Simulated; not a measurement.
Task: Each is relaxed and computed with r²SCAN in a plane-wave PAW code. Which is the only metal?
A) SiO2, rutile
B) CoSi2, fluorite or antifluorite type
C) CoO, nearly rock salt
D) Cs2KCoF6, Fm-3m (K on 4b, Cs on 8c, Co on 4a, F on 24e), run without spin polarisation

Result: B, CoSi2, fluorite or antifluorite type. CoSi2: metal; CoO: gap 0.86 eV (indirect); Cs2KCoF6: gap 2.64 eV (for low-spin Co3+, forced by the run without spin polarisation; Co3+ in octahedral fluoride is normally high-spin, so this is not the gap of the expected ground state); SiO2: gap 6.51 eV (direct). Spin orders computed, not proven ground states: CoO, nearly rock salt antiferromagnetic. Not the usual ambient phase: SiO2, rutile. Standing as an ambient phase not checked: Cs2KCoF6, Fm-3m (K on 4b, Cs on 8c, Co on 4a, F on 24e). Began spin-polarised and lost the moments: CoSi2, fluorite or antifluorite type. All cells were relaxed under the symmetry of their starts (and spin orders); stability against distortions was not tested throughout. Cells of antiferromagnets are given as chemical subcells. Rows with no word on spin ran without spin polarisation. No Hubbard U is applied. Spin–orbit coupling is left out wherever it is not named.

Potentials: the later of the program's two PAW sets.
